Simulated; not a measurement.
Mg$_{2}$Au in space group Pnma (No. 62; Mg on 4c, Au on 4c, Mg on 4c) at seven volumes, the unnamed program at the r²SCAN level (PAW), shape and atoms relaxed at each. One row is withheld.

```
V (Å³/atom)  P (GPa)
-----------  -------
17.184             ?
17.751          4.64
18.317          2.10
18.884          0.01
19.450         -1.65
20.017         -2.87
20.583         -3.43
```

Fit the shown pressures and predict the withheld one.

P = (3/2)B₀(x^(7/2) − x^(5/2))[1 + (3/4)(B′ − 4)(x − 1)] with x = (V₀/V)^(2/3). Least squares on the six rows gives V₀ = 18.868 Å³/atom, B₀ = 59.8 GPa, B′ = 8.52. At V = 17.184, x = 1.0643 and P = 8.21 GPa. The run itself gave 7.62 GPa. The expanded cells change shape strongly: from 18.884 to 20.583 Å³/atom, a grows from 6.00 to 6.76 Å while b shrinks from 4.50 to 4.32 Å. The fitted B′ takes in this softening under tension, so it should not be read as the equilibrium crystal's own value or trusted for extrapolation to compression.

The workflow started from an entry of the Crystallography Open Database (COD). Whether it is the stable phase at ambient conditions was not checked. Symmetry was held in the r²SCAN relaxation; whether a distortion lowers the energy is not shown. Scalar-relativistic: spin–orbit coupling is off unless named, which matters more the heavier the elements.

Potentials: the later of the program's two PAW sets.
